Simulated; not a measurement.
An input:

Input:
```yaml
crystal:
  lattice:
    - [0.0, 3.0025, 3.0025]
    - [3.0025, 0.0, 3.0025]
    - [3.0025, 3.0025, 0.0]
  atoms:
    - { symbol: Li, position: [0.25, 0.25, 0.25] }
    - { symbol: Li, position: [0.75, 0.75, 0.75] }
    - { symbol: Se, position: [0.0, 0.0, 0.0] }
kpoints:
  mp_grid: { grid: [7, 7, 7] }
basis: { xc_grid: 2 }
hamiltonian:
  xc: lda
  pseudopotentials: { kind: paw }
scf:
  occupations: { method: gaussian, width: 0.05 }
relax:
  f_tol: 0.02
  max_steps: 150
  cell: {}
output: { eigenvalues: true }
```

Question: How many symmetry operations and irreducible k-points will the run report?

Answer: 48 operations, 20 of 343 k-points.

Question: With a cutoff of 420 eV, how many plane waves at Γ in the starting cell, before it relaxes?

Answer: 1067.

It took around 6 core-seconds (rough) on shared server cores.

Space group Fm-3m (anti-fluorite). The LDA relaxation kept the symmetry of its start.

Potentials: the later of the program's two PAW sets.

The program is a plane-wave DFT code.
